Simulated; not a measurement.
Two inputs for Cs3Tl2Cl9

Cell: a Materials Project structure (computed, not necessarily an observed phase).

```cif
data_Cs3Tl2Cl9
_symmetry_space_group_name_H-M 'R-3c:H'
_symmetry_Int_Tables_number 167
_cell_length_a 12.9335
_cell_length_b 12.9335
_cell_length_c 18.5381
_cell_angle_alpha 90.000
_cell_angle_beta 90.000
_cell_angle_gamma 120.000
loop_
_atom_site_label
_atom_site_type_symbol
_atom_site_symmetry_multiplicity
_atom_site_Wyckoff_symbol
_atom_site_fract_x
_atom_site_fract_y
_atom_site_fract_z
Cs Cs 18 e 0.6712 0.6667 0.4167
Tl Tl 12 c 0.0000 0.0000 0.6492
Cl11 Cl 18 e 0.8439 0.0000 0.7500
Cl17 Cl 36 f 0.8270 0.8250 0.5890
```

One atom of each set is listed; the run and its k-mesh use a cell of 28 atoms with edges of 9.69, 9.69, 9.69 Å.

Reference run. The numbers come from a DFT calculation (PBE, plane waves and PAW, scalar-relativistic, 420 eV cutoff, Γ-centred 3×3×3 k-points, Fermi–Dirac smearing 0.02 eV).

Problem. The input is changed as follows: `scf.lower_state_search`: not typed → off; `kpoints.mp_grid.shift`: not typed → [0.5, 0.5, 0.5]; `scf.mixing.preconditioner`: not typed → kerker_dos. What happens to V_zz (10²¹ V/m²) and η?

Solution. 

```csv
site,V_zz reference,η reference,V_zz changed,η changed
Cs,1.23,0.66,1.23,0.66
Tl,11.39,0.00,11.39,0.00
Cl11,-10.12,0.15,-10.13,0.15
Cl17,18.22,0.08,18.22,0.08
```

No V_zz moves by more than 0.01. SCF iterations: 6 and 7.

On the reference run: Spin–orbit coupling is left out, which by the program's warning shifts gradients at and beside heavy atoms such as Tl by some per cent, and by up to a factor of two.

Time and hardware: of two timed runs behind this (inputs of 28 atoms), the shorter took 2.3 min of wall time and the longer 3.8 min, on 2 threads of Intel Xeon at 2.5 GHz (Skylake/Cascade Lake). Launch command: `dft run input.yaml --threads 2 --pin off --max-ram 5120MiB --backend cpu --events-out ev --progress --plain --runs-dir out`. The hosts were shared with other jobs. The program was a development build.
